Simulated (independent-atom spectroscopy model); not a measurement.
# Ion backscattering of YbGa₄Ni

Material: YbGa₄Ni, density 8.193 g/cm³ (from a DFT-relaxed cell). Calculated for a thin film: kinematic factor at the mean atomic weight, Rutherford cross section in the laboratory frame with L'Ecuyer screening, area = atoms × cross section. Energy loss, isotope splitting and nuclear resonances are left out, resolution is ideal, and atoms about as light as the ion give no peak.

Conditions: 2.3 MeV ⁴He ions, scattering angle 150°.

```
energy (keV)  assignment  relative intensity  kinematic factor  cross section (b/sr)
        1782          Ni                16.0            0.7750                 0.872
        1856          Ga                78.7            0.8069                  1.07
        2110          Yb               100.0            0.9173                  5.44
```

Question: How do the shares of the listed intensity compare with the atomic fractions?

Answer: Yb: 51.3 % of the intensity, 16.7 % of the atoms; Ga: 40.4 % of the intensity, 66.7 % of the atoms; Ni: 8.2 % of the intensity, 16.7 % of the atoms. The Rutherford cross section grows roughly as Z².
